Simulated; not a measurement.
The relaxed structure here is a generated cell of TiB2: the first start was made by placing the elements on the sites of a structure type, and the end was not matched to a known phase here, so it may be hypothetical. Known forms of TiB2 include space group No. 191.

One stationary structure of TiB$_{2}$. Space group R-3m (No. 166). Level of theory: PBEsol (plane waves to 420 eV, PAW, scalar-relativistic).

```cif
data_B4Ti2
_chemical_formula_sum 'Ti2 B4'
_space_group_name_H-M_alt 'P 1'
_space_group_IT_number 1
_cell_length_a 7.78683
_cell_length_b 7.78683
_cell_length_c 7.78683
_cell_angle_alpha 22.396
_cell_angle_beta 22.396
_cell_angle_gamma 22.396
loop_
_space_group_symop_operation_xyz
  'x, y, z'
loop_
_atom_site_label
_atom_site_type_symbol
_atom_site_fract_x
_atom_site_fract_y
_atom_site_fract_z
_atom_site_occupancy
Ti1 Ti 0.77692 0.77692 0.77692 1
Ti2 Ti 0.22308 0.22308 0.22308 1
B1 B 0.04111 0.04111 0.04111 1
B2 B 0.61360 0.61360 0.61360 1
B3 B 0.95889 0.95889 0.95889 1
B4 B 0.38640 0.38640 0.38640 1
```

For TiB2, the volume per atom is 10.02 Å³ and the band gap is zero (metallic). The density of states at the Fermi level is about 0.37 states/eV/atom (0.05 eV Fermi–Dirac broadening, 18×18×18 k-mesh), the shortest distances comes out as B–B 1.77 Å; B–Ti 2.18 Å; Ti–Ti 3.02 Å and the k-mesh comes out as 18×18×18.

Band energies at high-symmetry points (eV from the Fermi level; labels of this space group; no spin-orbit coupling), from −5 eV up to 2.3 eV:

| point | energies |
|---|---|
| Γ | -2.62 -1.46 -1.41 -1.41 -1.04 -1.04 0.71 1.38 1.38 1.62 1.62 |
| T | -3.60 -1.39 -1.39 -1.03 -1.03 -0.46 0.14 1.20 1.20 1.56 1.56 |
| H2 | -4.94 -2.41 -1.31 -0.71 -0.47 -0.21 0.30 2.15 |
| H0 | -4.94 -2.41 -1.31 -0.71 -0.47 -0.21 0.30 2.15 |
| L | -3.41 -2.85 -2.72 -2.36 -1.06 -0.73 0.28 1.29 |
| S0 | -4.98 -2.41 -1.32 -0.73 -0.35 -0.29 0.29 2.13 |
| S2 | -4.98 -2.41 -1.32 -0.73 -0.35 -0.29 0.29 2.13 |
| F | -3.47 -2.92 -2.60 -2.24 -1.43 -0.72 0.30 1.80 |

No spin polarisation in the result.

The run could not lose the symmetry of its start, so the end can be a saddle point.

It was reached from a disturbed copy of a Fm-3m (No. 225) cell (fluorite type), against which it lies -0.90 eV/atom.
